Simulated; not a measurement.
Relaxed HfSi2 (C49 type, space group Cmcm):

```
HfSi2
1.0
    1.82513    -7.17483     0.00000
    1.82513     7.17483     0.00000
    0.00000     0.00000     3.63523
Si Hf
4 2
Cartesian
  1.82513  -6.38219   2.72642
  1.82513   6.38219   0.90881
  1.82513   3.58938   2.72642
  1.82513  -3.58938   0.90881
  1.82513  -1.50296   2.72642
  1.82513   1.50296   0.90881
```

All values below come from PBEsol (plane waves to 420 eV, PAW, scalar-relativistic). k mesh 11×11×10 (Γ-centred), Fermi-Dirac smearing 0.05 eV. With partly filled bands, energies and forces of such displacements shift with the k mesh and the smearing. HfSi2 is run without spin polarisation. HfSi2 was relaxed with its symmetry unable to fall. Relaxed HfSi2 has the space group of a phase filed in the COD or a table of measured cells, and wasn't matched to it further. Spin-orbit coupling is left out, though Hf is heavy.

One atom of the cell was then moved (with its periodic images), all else fixed, and the forces (eV/Å) came out as:

```
atom      Fx      Fy      Fz
----  ------  ------  ------
Si1    1.024  -0.197  -1.054
Si2    0.174  -0.064  -0.047
Si3    0.105  -0.105  -0.189
Si4    0.183  -0.116  -0.133
Hf5    0.083  -0.131  -0.011
Hf6   -1.569   0.613   1.434
```

Problem. Which atom was moved, and by which vector (Å)?

Solution. Hf6, by (0.11, -0.04, -0.11), 0.16 Å in all.

(For displaced atoms, the force is minus the slope of the energy, and its curvature is a force constant, which sets phonon frequencies.)
